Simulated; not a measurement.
Energy landscape near a LiGa3 structure

The calculation used DFT PBE, scalar-relativistic, plane waves, PAW.

Cutoff 420 eV; k points 9×9×9 on the computed 4-atom cell (Γ-centred); Gaussian smearing, width 0.10 eV; no spin polarisation.

Reference cell:

```yaml
crystal:
  lattice:
    - [4.07155, 0.00000, 0.00000]
    - [0.00000, 4.07155, 0.00000]
    - [0.00000, 0.00000, 4.07155]
  atoms:
    - { symbol: Li, position: [0.00000, 0.00000, 0.00000] }
    - { symbol: Ga, position: [0.50000, 0.00000, 0.50000] }
    - { symbol: Ga, position: [0.00000, 0.50000, 0.50000] }
    - { symbol: Ga, position: [0.50000, 0.50000, 0.00000] }
```

Each variant moves atoms of this cell by the vectors given, if any (Å), and then applies a symmetric strain (tensor components, Cartesian axes). The reference cell isn't relaxed at this level. Energies are per atom at zero smearing, counted from the lowest variant. Pressure is positive in compression.

1. strain (xx yy zz yz xz xy, %) 4.94 4.94 4.94 1.00 1.00 1.00
2. strain (xx yy zz yz xz xy, %) 1.31 1.31 1.31 -4.00 -4.00 -4.00; moves: Li1 (-0.007, -0.007, -0.007); Ga2 (-0.053, 0.037, 0.023); Ga3 (0.037, 0.023, -0.053); Ga4 (0.023, -0.053, 0.037)
3. strain (xx yy zz yz xz xy, %) 1.05 1.05 1.05 -2.00 2.00 -2.00

```tsv
variant	ΔE (meV/atom)	P (GPa)	largest force (eV/Å)	gap on mesh (eV)	space group
1	?	?	?	?	?
2	15.8	-0.66	0.14	0	R3
3	0.0	-1.07	0.00	0	R-3m
```

**Question.** Give the withheld rows.

**Answer.**
```json
{"variant": "1", "ΔE (meV/atom)": "36.2", "P (GPa)": "-4.45", "largest force (eV/Å)": "0.00", "gap on mesh (eV)": "0", "space group": "R-3m"}
```

Run times: 3 timed runs behind this (PBE single point; inputs of 4 atoms) took 5.7 to 14 s of wall time each, on one thread (processor not recorded). Launch command: `dft run input.yaml --threads 1 --pin off --max-ram 1331MiB --backend cpu --events-out ev --progress --plain --runs-dir out`. The program was a development build.
